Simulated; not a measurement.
A starting guess for Zn:

```
CELL_PARAMETERS angstrom
      0.00000     2.88486     2.88486
      2.88486     0.00000     2.88486
      2.88486     2.88486     0.00000
ATOMIC_POSITIONS crystal
  Zn 0.00000 0.00000 0.00000
  Zn 0.25000 0.25000 0.25000
```

Task: What pressure does PBE in a plane-wave PAW code find here?

Result: 0.7 GPa.

Task: Cell and atoms are relaxed under the start's symmetry. What changes?

Result: The volume grows by 2.7 % and the energy changes by -1 meV/atom; space group Fd-3m. Structure at the end of this first relaxation, on a coarse k-mesh:
```
CELL_PARAMETERS angstrom
      0.00000     2.91027     2.91027
      2.91027     0.00000     2.91027
      2.91027     2.91027     0.00000
ATOMIC_POSITIONS crystal
  Zn 0.00000 0.00000 0.00000
  Zn 0.25000 0.25000 0.25000
```

The start of the workflow was typed in or built on a structure type; neither database checked (COD, Materials Project) lists it. It is not the phase usual at ambient conditions (space group No. 194). The cell was relaxed with PBE under the symmetry of its start; its stability against distortions is not shown here.

Potentials: the earlier of the program's two PAW sets.
